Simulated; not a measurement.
Task: SrZn2Sb2 in space group P-3m1 (No. 164; Sr on 1a, Zn on 2d, Sb on 2d) is relaxed with plane-wave PAW PBE. What lattice parameters of the conventional cell result?

Result: a = 4.555 Å, c = 7.756 Å.

Task: Give the free coordinates with the occupied sites.

Result: In one choice of origin and axes:

| atom | site | symmetry | x | y | z |
|---|---|---|---|---|---|
| Sr | 1a | -3m. | 0.0000 | 0.0000 | 0.0000 |
| Zn | 2d | 3m. | 0.6667 | 0.3333 | 0.3655 |
| Sb | 2d | 3m. | 0.3333 | 0.6667 | 0.2705 |

Task: Is it a metal or does it have a gap at this level?

Result: No gap at this level.

The workflow started from a Materials Project entry (that database holds measured and hypothetical structures alike); the Crystallography Open Database files this formula in space group No. 164, but the cells were not matched. Whether it is the stable phase at ambient conditions was not checked. Symmetry was held in the PBE relaxation; its stability against distortions is not shown here. A small band overlap can be real or an error of a semilocal functional. Spin–orbit coupling is left out wherever it is not named.

Potentials: the later of the program's two PAW sets.
